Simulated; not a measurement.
A run. Input:

Input:
```yaml
crystal:
  lattice:
    - [3.1813968513, 0.0, 0.0]
    - [0.0, 3.1813968513, 0.0]
    - [0.0, 0.0, 6.8850584832]
  atoms:
    - { symbol: Si, position: [0.0, 0.0, 0.25] }
    - { symbol: Si, position: [0.0, 0.0, 0.75] }
    - { symbol: C, position: [0.0, 0.5, 0.099146624] }
    - { symbol: C, position: [0.5, 0.0, 0.599146624] }
    - { symbol: C, position: [0.0, 0.5, 0.900853376] }
    - { symbol: C, position: [0.5, 0.0, 0.400853376] }
kpoints:
  mp_grid: { grid: [13, 13, 6] }
  band_path:
    path:
      - [[0.0, 0.0, 0.0], [0.0, 0.5, 0.0], [0.5, 0.5, 0.0], [0.0, 0.0, 0.0], [0.0, 0.0, 0.5], [0.0, 0.5, 0.5], [0.5, 0.5, 0.5], [0.0, 0.0, 0.5]]  # Γ-X-M-Γ-Z-R-A-Z
      - [[0.0, 0.5, 0.0], [0.0, 0.5, 0.5]]  # X-R
      - [[0.5, 0.5, 0.0], [0.5, 0.5, 0.5]]  # M-A
    npoints: 12
basis: { xc_grid: 2 }
hamiltonian:
  xc: pbe
  pseudopotentials: { paw: { folder: ./paw }, kind: paw }
scf:
  n_extra_bands: 12
  convergence: { dr2_threshold: 0.0000000001 }
  occupations: { method: gaussian, width: 0.05 }
checkpoint: { write: metal.run }
output:
  forces: true
  stress: true
  eigenvalues: true
  cutoff_correction: 700 eV
  dos:
    e_range: [-15.0, 12.0]
    de: 0.05
    nscf_kmesh: { grid: [19, 19, 9] }
    projected: { site_lists: { cell: [C, Si] } }
```

Output (shortened):

```
Pseudopotential: Si, paw, valence charge 4
Pseudopotential: C, paw, valence charge 4
Functional definition: PBE
Crystal: 6 atoms, lattice volume = 69.686 Å³
Basis set: ecut = 420 eV, 1375 PW (Γ), exchange–correlation on 48×48×96 points (8 copies of the dense FFT grid, shifted against one another)
Bands: 24, of which v1, the nominal top of the filled ones, is band 12 counted from 1 (11 counted from 0)
Symmetry: 16 space group operations
Space group: P42/mmc (ITA 131), of the structure as read, at distance tolerance 4.1e-5 Å
k-points: 112 of 1014
SCF iter   1: F=—  HF=-2276.340880 eV  |F-HF|=—  |Δ(HF+E_count)|=         —  Δρ=1.17e-1  dr2=1.07e1  ethr=3.10e-3  ⟨swp⟩=6.2  Hψ=15203  notcnv=0  defer=51
preconditioner: auto → Kerker (q_TF=auto, 2.284 Å⁻¹)
SCF iter   2: F=—  HF=-2273.566975 eV  |F-HF|=—  |Δ(HF+E_count)|=    2.77e0  Δρ=5.61e-2  dr2=2.37e0  ethr=3.10e-3  ⟨swp⟩=2.9  Hψ=5884  notcnv=0  defer=719
preconditioner: auto → none
SCF iter   3: F=—  HF=-2272.833924 eV  |F-HF|=—  |Δ(HF+E_count)|=   7.33e-1  Δρ=6.85e-3  dr2=2.59e-2  ethr=3.10e-3  ⟨swp⟩=2.4  Hψ=4004  notcnv=0  defer=719
SCF iter   4: F=—  HF=-2272.844978 eV  |F-HF|=—  |Δ(HF+E_count)|=   1.11e-2  Δρ=9.35e-4  dr2=6.56e-4  ethr=1.08e-4  ⟨swp⟩=2.9  Hψ=5163  notcnv=0  defer=721
SCF iter   5: F=—  HF=-2272.845634 eV  |F-HF|=—  |Δ(HF+E_count)|=   6.57e-4  Δρ=1.50e-4  dr2=1.22e-5  ethr=2.73e-6  ⟨swp⟩=2.1  Hψ=3223  notcnv=0  defer=721
SCF iter   6: F=—  HF=-2272.845675 eV  |F-HF|=—  |Δ(HF+E_count)|=   4.05e-5  Δρ=3.87e-5  dr2=1.21e-6  ethr=5.06e-8  ⟨swp⟩=2.0  Hψ=3260  notcnv=0  defer=721
SCF iter   7: F=—  HF=-2272.845675 eV  |F-HF|=—  |Δ(HF+E_count)|=   1.62e-7  Δρ=4.62e-6  dr2=7.97e-9  ethr=5.04e-9  ⟨swp⟩=2.1  Hψ=3213  notcnv=0  defer=721
SCF iter   8: F=—  HF=-2272.845675 eV  |F-HF|=—  |Δ(HF+E_count)|=   1.12e-8  Δρ=4.47e-7  dr2=1.12e-10  ethr=3.32e-11  ⟨swp⟩=2.0  Hψ=3295  notcnv=0  defer=721
SCF iter   9: F=-2272.845675 eV  HF=-2272.845675 eV  |F-HF|=4.55e-13  |Δ(HF+E_count)|=  2.36e-10  Δρ=6.05e-8  dr2=1.78e-12  ethr=1.00e-12  ⟨swp⟩=13.1  Hψ=17369  notcnv=0
SCF 1 converged in 9 iterations: F = -2272.845675 eV  dr2 = 1.78e-12
NSCF: frozen V_eff on 111 k-points
NSCF: frozen V_eff on 275 k-points
SCF converged after 9 iterations
Free energy (F): -2272.845675 eV
Harris-Foulkes:  -2272.845675 eV  (|F-HF|=4.55e-13)
Internal energy: -2272.844427 eV  (E = F + TS)
E sigma→0 (E₀):  -2272.845051 eV
Entropy (-TS):   -0.001247 eV (-0.208 meV/atom)
Estimated correction to a cutoff of 700 eV: -0.007765 eV
Fermi energy:    7.073847 eV
--- Per-component energies (eV) ---
  E_band       = 6.680451
  E_kinetic    = 431.204898
  E_local      = -529.459777  (includes V_loc(G=0)·N_el)
  E_nonlocal   = 139.709799
  E_hartree    = 162.828019
  E_xc         = -300.733141
  E_vxc        = -326.815199  (∫ρ·V_xc dr)
  E_paw        = -1422.828936  (= ΣΔE_a)
  E_vpaw       = -33.615448  (= ΣTr[D̂ρ^β])
  E_aug_tail   = 0.000142  (compensation charges beyond the density's cutoff)
  E_ewald      = -753.565431
  E_smearing   = -0.001247  (= −TS)
  E_closure    = 0.000000  (closes the sum)
  Σ components = -2272.845675   (vs F -2272.845675, Δ=0.00e0)
  [band-id]    e_kinetic+e_local+e_nonlocal+2·e_hartree+e_vxc+e_vpaw+e_augmentation_tail = 6.680452   (vs E_band 6.680451, Δ=1.26e-6)
--- Forces (eV/Å), atoms counted from 1 ---
  atom   1  Si     0.00000000     0.00000000     0.00000000
  atom   2  Si     0.00000000     0.00000000     0.00000000
  atom   3  C      0.00000000     0.00000000     0.00309125
  atom   4  C      0.00000000     0.00000000     0.00309125
  atom   5  C      0.00000000     0.00000000    -0.00309125
  atom   6  C      0.00000000     0.00000000    -0.00309125
  max |Σ_I F_I| component: 1.53e-16 eV/Å
--- Stress (GPa, compression-positive) ---
       -0.009922       0.000000       0.000000
        0.000000      -0.009922       0.000000
        0.000000       0.000000      -0.008591
  P = ⅓ Tr σ = -0.0095 GPa (-0.095 kbar)
--- Band table (eV; the first three rows and the last of 112) ---
  k-point 0: bands = ["-8.8623", "-7.3522", "-5.4813", "-0.8731", "0.0560", "2.7287", "2.7287", "4.0831", "5.2492", "5.2492", "6.0884", "6.0884", "8.4203", "10.6111", "10.9167", "10.9167", "11.0576", "13.7335", "14.6091", "16.0185", "16.0185", "16.2181", "16.6959", "19.1565"]
  k-point 1: bands = ["-8.8016", "-7.5586", "-5.1707", "-1.5894", "0.7674", "2.7586", "2.7586", "3.9107", "4.9575", "4.9575", "6.4706", "6.4706", "8.4701", "10.0782", "10.6588", "10.6588", "11.6042", "13.6706", "14.8140", "15.9098", "16.3575", "16.3575", "17.2654", "18.8445"]
  k-point 2: bands = ["-8.6219", "-7.9550", "-4.4638", "-2.6000", "1.7554", "2.8259", "2.8259", "3.4178", "4.5952", "4.5952", "7.0622", "7.0622", "8.6427", "9.4604", "10.1236", "10.1236", "12.2695", "13.3766", "15.3583", "15.8854", "17.1841", "17.1841", "17.7917", "18.1920"]
  k-point 111: bands = ["-6.5148", "-6.5148", "-1.7055", "-1.7055", "-1.0255", "-1.0255", "1.7833", "1.7833", "2.9520", "2.9520", "3.6819", "3.6819", "8.5597", "8.5597", "9.8796", "9.8796", "13.9433", "13.9433", "16.0109", "16.0109", "18.5484", "18.5484", "19.7459", "19.7459"]
```

Cost: roughly 30 core-seconds on shared cores.

Space group P4_2/mmc. The start of the workflow was typed in or built on a structure type; neither database checked (COD, Materials Project) lists it. Its standing as an ambient phase is unchecked. Symmetry was held in the PBE relaxation; its stability against distortions is not shown here. Its formation energy is positive at this level, so the cell may be metastable or incomplete.

Potentials: the earlier of the program's two PAW sets.

The program is a plane-wave DFT code.
